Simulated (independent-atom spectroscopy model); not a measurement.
**X-ray reflectivity of SiC / LiNbO₃ / V / Ag / MgO**

Simulated: specular X-ray reflectivity by Parratt recursion with Névot-Croce roughness and Henke factors; no beam divergence or background; θ is the grazing angle of incidence, not 2θ. Photon energy 10000 eV; layers from the top.

```
 layer  density (g/cm³)  thickness (nm)  roughness of its top (nm)
   SiC             3.01            2.49                       0.21
LiNbO₃             4.15            30.8                       0.26
     V             5.47            40.9                          1
    Ag                9            2.17                       0.16
   MgO             3.58       substrate                       0.38
```

```csv
θ (°),log₁₀ R
0.06,0.00
0.07,-0.01
0.08,-0.01
0.09,-0.01
0.1,-0.01
0.11,-0.01
0.12,-0.01
0.13,-0.01
0.14,-0.01
0.15,-0.01
0.16,-0.02
0.17,-0.02
0.18,-0.02
0.19,-0.03
0.2,-0.03
0.21,-0.05
0.22,-0.07
0.23,-0.15
0.24,-1.03
0.25,-0.42
0.26,-0.39
0.27,-0.94
0.28,-1.82
0.29,-1.40
0.3,-1.22
0.31,-1.43
0.32,-1.08
0.33,-1.29
0.34,-2.59
0.35,-1.80
0.36,-1.88
0.37,-3.43
0.38,-1.66
0.39,-1.47
0.4,-1.87
0.41,-2.98
0.42,-1.92
0.43,-1.84
0.44,-2.49
0.45,-2.56
0.46,-1.93
0.47,-1.99
0.48,-2.84
0.49,-2.71
0.5,-2.02
0.51,-2.00
0.52,-2.50
0.53,-2.98
0.54,-2.33
0.55,-2.29
0.56,-2.87
0.57,-3.07
0.58,-2.31
0.59,-2.18
0.6,-2.47
0.61,-3.25
0.62,-2.78
0.63,-2.47
0.64,-2.65
0.65,-3.19
```

The reflectivity stays below one half from 0.24° on. Away from its ends the grid shows 11 minima deeper than 0.02 in log₁₀ R, and log₁₀ R is -3.2 at 0.65°.
